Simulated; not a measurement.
CaSe:
```xyz
4
Lattice="4.8984 0.0000 0.0000 -2.4492 4.2421 0.0000 0.0000 0.0000 33.0000" Properties=species:S:1:pos:R:3 pbc="T T F"
Ca     0.0000     2.8281    15.1691
Se     2.4492     1.4140    14.9127
Se     0.0000     2.8281    18.0873
Ca     2.4492     1.4140    17.8309
```
The layer is periodic in x and y and isolated along z.

Relaxed with PBE.

**Question.** Tabulate the total density of states from the unnamed program at the PBE level (PAW).

**Answer.** States/eV per cell of 4 atoms, means over 0.25 eV bins, energy of the bin centre from the valence-band maximum.

| E (eV) | total |
|---|---|
| -7.85 | 0.00 |
| -7.60 | 0.00 |
| -7.35 | 0.00 |
| -7.10 | 0.00 |
| -6.85 | 0.00 |
| -6.60 | 0.00 |
| -6.35 | 0.00 |
| -6.10 | 0.00 |
| -5.85 | 0.00 |
| -5.60 | 0.00 |
| -5.35 | 0.00 |
| -5.10 | 0.00 |
| -4.85 | 0.00 |
| -4.60 | 0.00 |
| -4.35 | 0.00 |
| -4.10 | 0.00 |
| -3.85 | 0.00 |
| -3.60 | 0.00 |
| -3.35 | 0.00 |
| -3.10 | 0.00 |
| -2.85 | 0.00 |
| -2.60 | 0.00 |
| -2.35 | 0.00 |
| -2.10 | 0.00 |
| -1.85 | 0.00 |
| -1.60 | 0.00 |
| -1.35 | 4.36 |
| -1.10 | 9.10 |
| -0.85 | 2.86 |
| -0.60 | 7.25 |
| -0.35 | 11.53 |
| -0.10 | 12.91 |
| 0.15 | 0.00 |
| 0.40 | 0.00 |
| 0.65 | 0.00 |
| 0.90 | 0.00 |
| 1.15 | 0.00 |
| 1.40 | 0.00 |
| 1.65 | 0.00 |
| 1.90 | 0.00 |
| 2.15 | 0.00 |
| 2.40 | 0.00 |
| 2.65 | 0.00 |
| 2.90 | 0.00 |
| 3.15 | 0.00 |
| 3.40 | 0.21 |
| 3.65 | 2.26 |
| 3.90 | 3.37 |
| 4.15 | 5.06 |
| 4.40 | 5.87 |
| 4.65 | 9.66 |
| 4.90 | 9.91 |
| 5.15 | 3.65 |
| 5.40 | 2.03 |

Space group P-3m1. The layer was typed in or built on a layer type; whether it exists free-standing was not checked. The cell was relaxed with PBE under the symmetry of its start; its stability against distortions is not shown here. Spin–orbit coupling is left out wherever it is not named.

Potentials: the later of the program's two PAW sets.
